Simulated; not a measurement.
**Several inputs for MoS2 with phosphorus replacing Mo**

Cell: a supercell of MoS2 (space group P6_3/mmc) built from a COD entry, with all atoms left at the host's positions.

Space group P-6m2 (No. 187); a = 6.3380, c = 12.3240 Å, γ = 120.00°.

| site | Wyckoff | site symmetry | x | y | z |
| --- | --- | --- | --- | --- | --- |
| P | 1a | -6m2 | 0.0000 | 0.0000 | 0.0000 |
| Mo2 | 3j | mm2 | 0.0000 | 0.5000 | 0.0000 |
| Mo5 | 3k | mm2 | 0.1667 | 0.8333 | 0.5000 |
| Mo8 | 1f | -6m2 | 0.6667 | 0.3333 | 0.5000 |
| S9 | 2g | 3m. | 0.0000 | 0.0000 | 0.3730 |
| S10 | 6n | .m. | 0.0000 | 0.5000 | 0.3730 |
| S13 | 6n | .m. | 0.1667 | 0.8333 | 0.8730 |
| S16 | 2i | 3m. | 0.6667 | 0.3333 | 0.8730 |

One atom of each set is listed.

Reference run. The numbers come from a DFT calculation (PBE, plane waves and PAW, scalar-relativistic, 420 eV cutoff, Γ-centred 4×4×2 k-points, Fermi–Dirac smearing 0.01 eV, cell charge +1).

It gives V_zz (10²¹ V/m²) P -1.39 (η 0.00), Mo2 -10.73 (η 0.20), S16 -6.09 (η 0.00), among others. Each of these runs changes the input as listed (caps on SCF iterations aside):

A. hamiltonian.pseudopotentials: {kind: paw} → {kind: paw, source: dft}
B. magnetization: not typed → {spin_polarized: true, spin_orbit: true}; hamiltonian.pseudopotentials: {kind: paw} → {kind: nc}

Problem. How does each run end, and how far do the gradients move?

Solution. 

| run | P V_zz (η) | Mo2 V_zz (η) | S16 V_zz (η) | largest change of a gradient tensor, all atoms | note |
| --- | --- | --- | --- | --- | --- |
| A | -1.40 (0.00) | -11.03 (0.17) | -6.11 (0.00) | 0.30 | converged; another set of PAW files; cutoff taken 600 eV |
| B | – | – | – | – | refused: 3 input errors — fix all and re-run |

Run A moves a gradient tensor by up to 0.30, on Mo2 (V_zz from -10.73 to -11.03). Run B holds spin-orbit coupling on scalar files.

On the reference run: The run isn't spin-polarised, and a state with spin may lie lower. The defect repeats with the cell of 24 atoms, so it feels its images: sites between two images don't show the values beside a lone defect, and zeros or small values of η there can come from the images' arrangement. Mo and S carry a gradient in the pure host already, so the values there aren't the defect's effect alone. A uniform background compensates the cell's charge. The defect cell has no gap above 0.1 eV on its mesh, so the values can hang on the smearing and the k-mesh. Without spin–orbit coupling (the program notes it for Mo) the gradients can shift by some per cent, and by up to a factor of two, as the program warns. The neighbours have not yet relaxed around the defect (largest force 0.80 eV/Å), so a real crystal will differ.
